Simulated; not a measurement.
Values for one crystal, relaxed and computed with DFT-PBEsol with PAW potentials; other levels are named.

Volume per atom: 13.74 Å³
Electronic character: metallic (no gap)
Elastic constants (relaxed ions, GPa): C11 = 336, C12 = 188, C44 = 85.7
Formation energy from the elements (no fitted shifts): -0.059 eV/atom
Poisson's ratio: 0.35
Young's modulus: 218 GPa
Pressure derivative B′: 4.0

**Question.** Which of these materials gives this?
A) LaC, rock salt
B) SnO, zinc blende
C) TaC, zinc blende
D) TaAs, I4_1md (Ta on 4a, As on 4a)

**Answer.** C, TaC, zinc blende

Space group F-43m (zinc blende). The start of the workflow was typed in or built on a structure type; neither database checked (COD, Materials Project) lists it. It is not the phase usual at ambient conditions (space group No. 225). The PBEsol relaxation kept the symmetry of its start; of distortions, only those at the zone centre were tested. No spin polarisation was allowed. As this level gives no gap, shear constants depend on the k-mesh and smearing (Fermi–Dirac, 0.1 eV here). The references are the lowest solids computed at this level, not always the standard phases. Scalar-relativistic: spin–orbit coupling is off unless named, which matters more the heavier the elements.

Potentials: the earlier of the program's two PAW sets. The files were generated under PBE; for other functionals the program regenerates the frozen cores, and for LDA and PBEsol the local potential too.
